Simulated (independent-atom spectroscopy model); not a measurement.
## X-ray fluorescence of Mg₂Al₂Se₅

Material: Mg₂Al₂Se₅, density 3.863 g/cm³ (from a DFT-relaxed cell). Calculated with the Sherman equation for a thick sample under monochromatic light: primary fluorescence only, ideal detector. Only a fixed set of main lines is modelled (Kα, Kβ; from Sc Lℓ, Lη, Lα, Lβ1-4,6,15, Lγ1-3; from Gd Mα and Mβ, which are rough), and Siegbahn partners within 80 eV are merged at their weighted mean. Lines under 1 keV or 0.3 % are left out.

Conditions: 17.479 keV photons, incidence 45°, take-off 45° from the surface.

```tsv
energy (keV)	assignment	relative intensity	depth (μm)
11.208	Se Kα1,2	100.0	22
12.494	Se Kβ1,3	16.5	24
12.652	Se Kβ2	0.91	24
```

The depth is the 1/e sampling depth of each line in this geometry.

No peak is listed for Mg, Al: its lines are not excited, lie outside the range or fall under the cut.
